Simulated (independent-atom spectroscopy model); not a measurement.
## Data sheet for BaCd₂P₂ from an independent-atom model

Density 5.424 g/cm³ (from a DFT-relaxed cell); formula mass 424 g/mol; mass fractions Ba 32.4 %, Cd 53.0 %, P 14.6 %.

**Photoelectron survey.** Simulated survey. Each area is atoms × Dirac-Hartree-Slater cross section × dipole angular factor (unpolarised light) × TPP-2M mean free path, with flat transmission and tabulated elemental binding energies, so there are no chemical shifts. The TPP-2M gap parameter is set to 0, which shortens the paths if the solid is an insulator. The tabulated P 2p energy lies about 5 eV above that of elemental phosphorus, near the values of phosphates. At this photon energy non-dipole terms are ignored and TPP-2M is extrapolated. Listed are full shells bound by more than 14 eV, with kinetic energy above 150 eV and area above 1 % of the strongest (a doublet is listed only if both partners pass the cuts on binding and kinetic energy, and then whole if its stronger partner passes 1 %); Auger lines and the 2s levels of N, O and F are left out, and shallow levels are bands in real solids.

Conditions: photon energy 5414.7 eV, 60° between source and analyser.

```tsv
binding energy (eV)	assignment	relative intensity
63.9	Cd 4p	8.6
89.9	Ba 4d5/2	2.6
92.6	Ba 4d3/2	1.9
109.8	Cd 4s	4.2
178.6	Ba 4p3/2	6.0
189.3	P 2s	3.4
192.0	Ba 4p1/2	3.3
253.5	Ba 4s	3.6
405.2	Cd 3d5/2	10.5
411.9	Cd 3d3/2	7.5
618.4	Cd 3p3/2	30.2
652.6	Cd 3p1/2	16.6
772.0	Cd 3s	18.8
780.5	Ba 3d5/2	13.5
795.7	Ba 3d3/2	9.7
1063.0	Ba 3p3/2	25.2
1137.0	Ba 3p1/2	13.7
1293.0	Ba 3s	12.7
2145.5	P 1s	36.8
3538.0	Cd 2p3/2	100.0
3727.0	Cd 2p1/2	51.1
4018.0	Cd 2s	33.6
```

**Electron mean free paths.** Calculated: TPP-2M for λ, Dirac partial waves of free atoms for elastic scattering, and the effective attenuation length L = λ(1 − 0.738 ω), ω being the single-scattering albedo. The TPP-2M gap parameter is set to 0, which shortens the paths if the solid is an insulator. Both formulas are extrapolated above 2 keV.

TPP-2M valence count per formula unit: 36; free-electron plasmon energy 19.5 eV.

```tsv
energy (eV)	inelastic λ (nm)	elastic (nm)	transport (nm)	albedo	attenuation length (nm)
137	0.564	0.412	1.25	0.311	0.434
200	0.677	0.500	1.59	0.299	0.528
700	1.53	0.931	4.36	0.260	1.24
1000	2.00	1.13	6.49	0.236	1.65
1400	2.59	1.36	9.78	0.210	2.19
5000	7.26	2.91	55.8	0.115	6.64
5500	7.86	3.10	64.4	0.109	7.23
10000	13.0	4.59	158	0.076	12.3
```

**X-ray optical constants.** Calculated from Henke scattering factors for independent atoms, n = 1 − δ + iβ; rough below about 100 eV and near edges. The attenuation length counts photoabsorption alone, and no critical angle is given where β exceeds 0.3 δ.

```tsv
hν (eV)	δ	β	attenuation length (μm)	critical angle (°)
183.3	1.090e-02	3.989e-03	0.135	–
543	1.539e-03	1.225e-03	0.148	–
1253.6	5.083e-04	1.942e-04	0.405	–
1330	4.591e-04	1.630e-04	0.455	–
1740	2.795e-04	6.906e-05	0.821	1.35
5414.7	3.059e-05	5.573e-06	3.27	0.448
8047.8	1.492e-05	1.587e-06	7.73	0.313
12500	6.187e-06	3.096e-07	25.5	0.202
17479.3	3.135e-06	8.752e-08	64.5	0.143
```

The total electron density is 1.40 per Å³.

**Electron-excited X-ray lines.** Line intensities are computed for a thin foil, without absorption or detector efficiency. Only a fixed set of main lines is modelled (Kα, Kβ; from Sc Lℓ, Lη, Lα, Lβ1-4,6,15, Lγ1-3; from Gd Mα and Mβ, which are rough), and Siegbahn partners within 80 eV are merged at their weighted mean. Lines under 0.5 % are left out.

Conditions: 200 keV beam, spectrum up to 20 keV.

```tsv
energy (keV)	assignment	relative intensity
2.010	P Kα1,2	87.6
2.136	P Kβ1,3	3.9
2.767	Cd Lℓ	3.7
2.957	Cd Lη	1.1
3.133	Cd Lα1,2	100.0
3.317	Cd Lβ1	38.7
3.389	Cd Lβ3,4	9.8
3.430	Cd Lβ6	0.72
3.528	Cd Lβ2,15	10.1
3.718	Cd Lγ1	4.0
3.951	Cd Lγ2,3	1.8
3.954	Ba Lℓ	1.7
4.331	Ba Lη	0.56
4.465	Ba Lα1,2	45.1
4.827	Ba Lβ1	20.1
4.897	Ba Lβ3,4	7.9
5.157	Ba Lβ2,15	7.1
5.531	Ba Lγ1	3.3
5.804	Ba Lγ2,3	1.8
```
